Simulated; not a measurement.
**CuSn₂: start and end of a relaxation**

The guess for CuSn₂ is an ordering in P-6m2 (No. 187): Cu/Sn share the Ru sites of a database cell of Ru (hcp type). Its size is a rough estimate.

start:

Space group P-6m2 (No. 187). a = 3.229 Å, b = 3.229 Å, c = 15.268 Å, α = 90.00°, β = 90.00°, γ = 120.00°
| atom | site | symmetry | x | y | z |
| --- | --- | --- | --- | --- | --- |
| Cu | 2g | 3m. | 0.0000 | 0.0000 | 0.3333 |
| Sn | 1a | -6m2 | 0.0000 | 0.0000 | 0.0000 |
| Sn | 2h | 3m. | 0.3333 | 0.6667 | 0.1667 |
| Sn | 1d | -6m2 | 0.3333 | 0.6667 | 0.5000 |

All numbers below come from DFT PBE, scalar-relativistic, plane waves, PAW. Cutoff 420 eV, Gaussian smearing, Γ-centred meshes. Cell and atoms relax first on a coarse mesh and then on a finer one. In between, the cell is made exact in the group found at 0.06 Å. In metals the finer mesh still leaves noise of several meV/atom or more. The steps can't lower the symmetry of their start. No spin polarisation.

end:

Space group P-6m2 (No. 187). a = 3.424 Å, b = 3.424 Å, c = 13.402 Å, α = 90.00°, β = 90.00°, γ = 120.00°
| atom | site | symmetry | x | y | z |
| --- | --- | --- | --- | --- | --- |
| Cu | 2g | 3m. | 0.0000 | 0.0000 | 0.3533 |
| Sn | 1a | -6m2 | 0.0000 | 0.0000 | 0.0000 |
| Sn | 2h | 3m. | 0.3333 | 0.6667 | 0.2078 |
| Sn | 1d | -6m2 | 0.3333 | 0.6667 | 0.5000 |

The symmetry stays P-6m2 (No. 187). The volume per atom shrinks by 1.3 %, from 23.0 to 22.7 Å³. The shortest distance goes from 3.15 Å (Cu–Sn and Sn–Sn) to 2.78 Å (Cu–Sn). The ratio c/a of the conventional cell changes by a factor of 0.83. The energy falls by about 0.18 eV/atom (the start's value is from the coarse mesh).

```json
{
  "Volume per atom": "22.68 Å³",
  "Density": "7.35 g/cm³",
  "Energy over the elements": "+0.16 eV/atom",
  "Gap on the 12×12×4 mesh of the 6-atom cell": "0 eV (a metal)"
}
```

Formation energies are uncorrected and refer to the elements' standard structures at the same level. 

The last run used Gaussian smearing of 0.10 eV. Symmetry constrained the relaxation, so the result can be a saddle point. In all, the 4 runs took 2.9 min on 1 thread of Intel(R) Xeon(R) 6975P-C (Granite Rapids), on a shared host.
